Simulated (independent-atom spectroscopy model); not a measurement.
Electron backscattering and penetration of Dy₂Si₃Rh

Material: Dy₂Si₃Rh, density 7.418 g/cm³ (from a DFT-relaxed cell). Monte Carlo simulation with 6000 electron tracks, free-atom Dirac elastic cross sections and the Joy-Luo stopping power; no straggling, secondaries or channelling.

Input settings:

```yaml
task: "sem"
elements: ["Dy", "Si", "Rh"]
counts: [2, 3, 1]
density: 7.418   # g/cm^3
beam_energy: [5, 15, 25]   # keV
tilt: 70   # deg
```

Beam tilt 70° from the normal.

```
beam (keV)  backscatter coefficient  mean exit energy / beam energy  depth holding 99 % of tracks (nm)  median deposition depth (nm)  radius holding 90 % of exits (nm)
         5                     0.62                            0.80                                130                            29                                 76
        15                     0.65                            0.83                                700                           170                                410
        25                     0.65                            0.84                               1600                           420                                880
```

Run: 0.95 s of CPU time on 1 thread of Intel(R) Xeon(R) Processor @ 2.60GHz (shared host), peak memory 0.87 GiB.
